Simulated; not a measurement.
An input:

Input:
```yaml
crystal:
  lattice:
    - [3.0459532368, 0.0, 0.0]
    - [0.0, 3.0459532368, 0.0]
    - [0.0, 0.0, 3.0459532368]
  atoms:
    - { symbol: Ti, position: [0.5, 0.5, 0.5] }
    - { symbol: Ru, position: [0.0, 0.0, 0.0] }
kpoints:
  mp_grid: { grid: [13, 13, 13] }
basis: { xc_grid: 2 }
hamiltonian:
  xc: pbesol
  pseudopotentials: { kind: paw }
scf:
  occupations: { method: gaussian, width: 0.1 }
relax:
  f_tol: 0.002
  max_steps: 60
  cell: { stress_tol: 0.015 }
output: { eigenvalues: true }
```

Problem. How many symmetry operations and irreducible k-points will the run report?

Solution. 48 operations, 84 of 2197 k-points.

Problem. With a cutoff of 420 eV, how many plane waves at Γ?

Solution. 515.

It took around 13 core-seconds (rough) on shared server cores.

Space group Pm-3m (CsCl type). The workflow started from an entry of the Crystallography Open Database (COD). Whether it is the stable phase at ambient conditions was not checked. The PBEsol relaxation kept the symmetry of its start; its stability against distortions is not shown here. No spin polarisation was allowed.

Potentials: the later of the program's two PAW sets.

The program is a plane-wave DFT code.
